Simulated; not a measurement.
Input:

Pd:
```yaml
crystal:
  lattice:
    - [2.73594, 0.00000, 0.00000]
    - [-1.36797, 2.36940, 0.00000]
    - [0.00000, 0.00000, 9.00519]
  atoms:
    - { symbol: Pd, position: [0.00000, 0.00000, 0.00000] }
    - { symbol: Pd, position: [0.00000, 0.00000, 0.50000] }
    - { symbol: Pd, position: [0.33333, 0.66667, 0.25000] }
    - { symbol: Pd, position: [0.66667, 0.33333, 0.75000] }
```

This is the PBEsol-relaxed structure. The run started spin-polarised, and the static calculation on this cell ended ferromagnetic. Tensor components refer to the Cartesian frame of this cell.

### Question
All from PBEsol (plane waves, PAW), unless another level is named. Estimate the Poisson's ratio.

### Answer
0.38.

### Question
What about the elastic constants (relaxed ions, GPa)?

### Answer
C11 = 283, C12 = 179, C13 = 146, C33 = 314, C44 = 44.7.

Space group P6_3/mmc (dhcp (α-La type)). The workflow started from a Materials Project entry (that database holds measured and hypothetical structures alike); the Crystallography Open Database copy checked does not list it. It is not the phase usual at ambient conditions (space group No. 225). The cell was relaxed with PBEsol under the symmetry of its start; whether a distortion lowers the energy is not shown. The final state is ferromagnetic, the only order run, not a proven ground state. As this level gives no gap, shear constants depend on the k-mesh and smearing (Fermi–Dirac, 0.1 eV here).

Potentials: the later of the program's two PAW sets.
